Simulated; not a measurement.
Data:

CoGe:
```yaml
crystal:
  lattice:
    - [5.80417, 1.85777, 0.00000]
    - [-5.80417, 1.85777, 0.00000]
    - [-0.78992, 0.00000, 4.80734]
  atoms:
    - { symbol: Co, position: [0.00000, 0.00000, 0.00000] }
    - { symbol: Co, position: [0.00000, 0.00000, 0.50000] }
    - { symbol: Co, position: [0.80450, 0.19550, 0.67482] }
    - { symbol: Co, position: [0.19550, 0.80450, 0.32518] }
    - { symbol: Ge, position: [0.81624, 0.18376, 0.18210] }
    - { symbol: Ge, position: [0.18376, 0.81624, 0.81790] }
    - { symbol: Ge, position: [0.56907, 0.43093, 0.28051] }
    - { symbol: Ge, position: [0.43093, 0.56907, 0.71949] }
```

This is the r²SCAN-relaxed structure.

Question: All from the unnamed program at the r²SCAN level (PAW), unless another level is named. Predict the electronic character.

Answer: metallic (no gap).

Question: And the density of states at the Fermi level?

Answer: 0.49 states/eV per atom (mean over ±0.08 eV).

Question: And the formation energy from the elements (no fitted shifts)?

Answer: -0.049 eV/atom.

Space group C2/m. The first step of the workflow began from a Materials Project structure, measured or hypothetical; the Crystallography Open Database copy checked does not list it. Its standing as an ambient phase is unchecked. The cell was relaxed with r²SCAN under the symmetry of its start; its stability against distortions is not shown here. The run is not spin-polarised. The references are the lowest solids computed at this level, not always the standard phases. Scalar-relativistic: spin–orbit coupling is off unless named, which matters more the heavier the elements.

Potentials: the later of the program's two PAW sets.
